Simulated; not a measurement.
With plane-wave PAW LDA, MoS$_{2}$ in the hexagonal phase (P6_3/mmc; Mo on 2b, S on 4f) relaxes to a = 3.128 Å, c = 12.199 Å. Mo has 6 nearest neighbours from 2.38 Å (trigonal prismatic); S has 3 nearest neighbours from 2.38 Å (trigonal pyramidal). Against the elements it lies at -1.01 eV/atom, with no fitted shifts.

It is gapped at this level: 0.81 eV (indirect). The valence maximum lies at Γ and the conduction minimum on the K–Γ line, 44 % of the way from K (6 equivalent valleys). Electrons at the band edge weigh 0.45, 0.59, 0.79 mₑ (principal values). The hole mass is 0.74, 0.74, 0.81 mₑ (principal values).

The relaxed-ion elastic constants in GPa are C11 = 239, C12 = 62.8, C13 = 17.2, C33 = 33.0, C44 = 10.5. The elastic constants imply a Debye temperature near 329 K. Perturbation theory gives ε∞ = 15.4 (xx = yy), 7.06 (zz). Letting the ions move raises it to ε0 = 15.6 (xx = yy), 7.11 (zz). Born charges are Mo -0.97, S +0.48 e. The phonon dispersion is stable (no imaginary branch). Without the LO–TO term the highest mode at Γ lies at 477 cm⁻¹.

The workflow started from a Materials Project entry (that database holds measured and hypothetical structures alike). Its sites differ from those of the usual phase in this space group: another stacking or structure type. The LDA relaxation kept the symmetry of its start. No spin polarisation was allowed. A crystal of weakly bound layers computed without a dispersion correction: the cell and the soft elastic constants depend strongly on that. The references are the lowest solids computed at this level, not always the standard phases. Scalar-relativistic: spin–orbit coupling is off unless named, which matters more the heavier the elements.

Potentials: the earlier of the program's two PAW sets. The files were generated under PBE; for other functionals the program regenerates the frozen cores, and for LDA and PBEsol the local potential too.
